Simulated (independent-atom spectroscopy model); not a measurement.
Calculated thin-foil intensities (RBEB ionisation, xraylib yields and rates) for an ideal detector. Only a fixed set of main lines is modelled (Kα, Kβ; from Sc Lℓ, Lη, Lα, Lβ1-4,6,15, Lγ1-3; from Gd Mα and Mβ, which are rough), and Siegbahn partners within 80 eV are merged at their weighted mean. Lines under 0.5 % are left out. Conditions: 60 keV beam, spectrum up to 40 keV.

Q: Every element of the compound shows at least one peak. Which elements are present, and in what ratio?

```csv
energy (keV),relative intensity
1.902,3.8
1.996,1.1
2.166,100.0
2.257,35.8
2.312,0.64
2.329,8.1
2.367,2.4
2.462,0.88
2.664,1.2
3.188,1.1
3.604,30.3
3.844,13.2
3.915,5.0
4.101,3.8
4.349,1.7
4.600,1.0
16.521,9.4
16.615,17.9
18.617,4.5
18.952,0.67
26.111,1.1
26.359,2.0
29.710,0.58
```

In this model the signal per atom, relative to the largest, is 1.00 for the peak at 2.166, 0.910 for the peak at 3.604.

A: Nb₃Sb. Assignments: 1.902 Nb Lℓ, 1.996 Nb Lη, 2.166 Nb Lα1,2, 2.257 Nb Lβ1, 2.312 Nb Lβ6, 2.329 Nb Lβ3,4, 2.367 Nb Lβ2,15, 2.462 Nb Lγ1, 2.664 Nb Lγ2,3, 3.188 Sb Lℓ, 3.604 Sb Lα1,2, 3.844 Sb Lβ1, 3.915 Sb Lβ3,4, 4.101 Sb Lβ2,15, 4.349 Sb Lγ1, 4.600 Sb Lγ2,3, 16.521 Nb Kα2, 16.615 Nb Kα1, 18.617 Nb Kβ1,3, 18.952 Nb Kβ2, 26.111 Sb Kα2, 26.359 Sb Kα1, 29.710 Sb Kβ1,3. Intensity over signal per atom gives Nb 100.0/1.00 ≈ 100, Sb 30.3/0.910 ≈ 33, in the ratio 3 : 1.
